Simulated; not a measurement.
# Al6W: a bulk modulus from differences

The cell was found from a structure generator's guess, not taken from experiment.

Theory: DFT PBE, scalar-relativistic, plane waves, PAW. Plane waves to 420 eV, a 6×6×8 mesh through Γ for the 7-atom cell and 0.10 eV Gaussian smearing; no spin polarisation.

```cif
data_structure
_symmetry_space_group_name_H-M 'P4/mmm'
_symmetry_Int_Tables_number 123
_cell_length_a 5.6222
_cell_length_b 5.6222
_cell_length_c 3.7551
_cell_angle_alpha 90.000
_cell_angle_beta 90.000
_cell_angle_gamma 90.000
_cell_volume 118.70
loop_
_atom_site_label
_atom_site_type_symbol
_atom_site_symmetry_multiplicity
_atom_site_Wyckoff_symbol
_atom_site_fract_x
_atom_site_fract_y
_atom_site_fract_z
_atom_site_occupancy
Al1 Al 4 j 0.75767 0.75767 0.00000 1
Al2 Al 2 e 0.50000 0.00000 0.50000 1
W1 W 1 d 0.50000 0.50000 0.50000 1
```

The cell was set to several volumes, with shape and atoms relaxed at each where symmetry leaves them free. Pressure is positive in compression, and energies count from the lowest row. No row has a gap on its mesh.

```tsv
row	V (Å³/atom)	P (GPa)	ΔE (meV/atom)
1	14.922	17.78	101.7
2	15.430	12.31	54.1
3	15.939	?	?
4	16.448	3.50	5.3
5	16.957	0.03	0.0
6	17.465	-2.93	4.7
7	17.974	-5.50	18.2
8	18.652	-8.34	47.8
```

Task: Find B = −V·ΔP/ΔV from rows 4 and 6 and from rows 1 and 2, and from the two its slope B′ and its value B0 at zero pressure.

Result: Rows 4 and 6 give −(16.448 + 17.465)/2 × (-2.93 − (3.50))/(17.465 − 16.448) = 107.2 GPa at a mean pressure of 0.28 GPa. Rows 1 and 2 give −(14.922 + 15.430)/2 × (12.31 − (17.78))/(15.430 − 14.922) = 163.4 GPa at a mean pressure of 15.05 GPa. So B′ = (163.4 − 107.2)/(15.05 − (0.28)) = 3.81 and B0 = 107.2 − 3.81 × (0.28) = 106.1 GPa. A third-order Birch–Murnaghan fit to all the energies gives B0 = 106.9 GPa and B′ = 4.2.

Task: Estimate the pressure and energy of row 3.

Result: From row 5, V0 = 16.957 × (1 + (0.03)/106.1) = 16.962 Å³/atom. Murnaghan's form P = (B0/B′)·[(V0/V)^B′ − 1] gives (106.1/3.81) × [(16.962/15.939)^3.81 − 1] = 7.45 GPa; the computed pressure is 7.57 GPa, so the estimate is off by -0.12 GPa. The work of compression from row 4, with the mean of the two pressures, gives ΔE = 5.3 + (7.45 + 3.50)/2 × (16.448 − 15.939)/160.2 × 1000 = 22.7 meV/atom (1 eV/Å³ = 160.2 GPa); the computed value is 22.7 meV/atom.

These runs have no spin–orbit coupling, which can matter for W. All volumes keep the k mesh of the relaxed cell. A later test with randomly moved atoms came back to the same energy, though modes that don't fit the test's cell weren't probed.

Cost: 9 of the runs behind this (inputs of 7 atoms; 1 unconverged or failed) lasted 14 to 33 s of wall time each (median 18 s), on one thread of Intel Xeon 6975P-C (Granite Rapids). For example: PBE cell relaxation, 17 s; PBE fixed-volume relaxation (7 runs), 14 to 19 s each. Launch command: `dft run input.yaml --threads 1 --pin off --max-ram 2560MiB --backend cpu --events-out ev --progress --plain --runs-dir out`. Each time covers all that its run computed. The hosts were shared, so the times are rough. The program was a development build.
